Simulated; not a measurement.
ScAl₃N₄:
```
ScAl3N4
1.0
    3.43558     0.00000     0.00000
   -1.71779     2.97530     0.00000
    0.00000     0.00000     8.36410
Al N Sc
3 4 1
Direct
  0.00000   0.00000   0.75950
  0.33333   0.66667   0.00000
  0.00000   0.00000   0.24050
  0.00000   0.00000   0.00000
  0.33333   0.66667   0.23775
  0.00000   0.00000   0.50000
  0.33333   0.66667   0.76225
  0.33333   0.66667   0.50000
```

Relaxed with PBEsol.

Q: Give the optical modes at the zone centre with their infrared activity from DFPT, PBEsol in a plane-wave PAW code.

A: Transverse frequencies, without the LO–TO term; a row sums one degenerate level.

```csv
ω (cm⁻¹),degeneracy,IR ((D/Å)²/amu),activity,symmetry
216,2,0.12,IR,E'
220,1,50.04,IR,A2''
261,2,0.00,IR-inactive,E''
319,1,24.51,IR,A2''
325,2,0.01,IR-inactive,E'
343,1,0.00,IR-inactive,A1'
428,1,0.10,IR,A2''
539,2,90.55,IR,E'
546,2,0.00,IR-inactive,E''
566,2,6.79,IR,E'
616,1,27.91,IR,A2''
712,1,0.37,IR,A2''
724,2,47.56,IR,E'
742,1,0.00,IR-inactive,A1'
```

Q: How high does the top mode go among those that the LO–TO term moves?

A: 862 cm⁻¹ for q along x, 862 cm⁻¹ for q along y, 811 cm⁻¹ for q along z.

Space group P-6m2. The start of the workflow was typed in or built on a structure type; neither database checked (COD, Materials Project) lists it. Its standing as an ambient phase is unchecked. The PBEsol relaxation kept the symmetry of its start; whether a distortion lowers the energy is not shown. No spin polarisation was allowed.

Potentials: the earlier of the program's two PAW sets. The files were generated under PBE; for other functionals the program regenerates the frozen cores, and for LDA and PBEsol the local potential too.
